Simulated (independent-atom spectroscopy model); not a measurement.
Electron-excited X-ray lines of BaLa₂FeS₅

Material: BaLa₂FeS₅, density 4.835 g/cm³ (from a DFT-relaxed cell). Calculated thin-foil intensities (RBEB ionisation, xraylib yields and rates) for an ideal detector. Only a fixed set of main lines is modelled (Kα, Kβ; from Sc Lℓ, Lη, Lα, Lβ1-4,6,15, Lγ1-3; from Gd Mα and Mβ, which are rough), and Siegbahn partners within 80 eV are merged at their weighted mean. Lines under 0.5 % are left out.

Conditions: 60 keV beam, spectrum up to 20 keV.

Peaks as energy (keV) (assignment, relative intensity): 0.615 (Fe Lℓ, 1.9), 0.705 (Fe Lα1,2, 17.4), 0.718 (Fe Lβ1, 5.0), 0.792 (Fe Lβ3,4, 0.99), 2.307 (S Kα1,2, 100.0), 2.464 (S Kβ1,3, 6.2), 3.954 (Ba Lℓ, 0.68), 4.121 (La Lℓ, 1.4), 4.465 (Ba Lα1,2, 17.6), 4.649 (La Lα1,2, 35.3), 4.827 (Ba Lβ1, 7.7), 4.897 (Ba Lβ3,4, 3.0), 5.042 (La Lβ1, 15.4), 5.062 (La Lβ4, 2.3), 5.143 (La Lβ3, 3.6), 5.157 (Ba Lβ2,15, 2.8), 5.384 (La Lβ2,15, 5.8), 5.531 (Ba Lγ1, 1.3), 5.792 (La Lγ1, 2.6), 5.804 (Ba Lγ2,3, 0.69), 6.069 (La Lγ2,3, 1.4), 6.400 (Fe Kα1,2, 18.4), 7.058 (Fe Kβ1,3, 2.5).

Q: How do the shares of the listed intensity compare with the atomic fractions?

A: S: 41.8 % of the intensity, 55.6 % of the atoms; La: 26.7 % of the intensity, 22.2 % of the atoms; Fe: 18.2 % of the intensity, 11.1 % of the atoms; Ba: 13.3 % of the intensity, 11.1 % of the atoms. Ionisation cross sections and fluorescence yields differ from line to line.
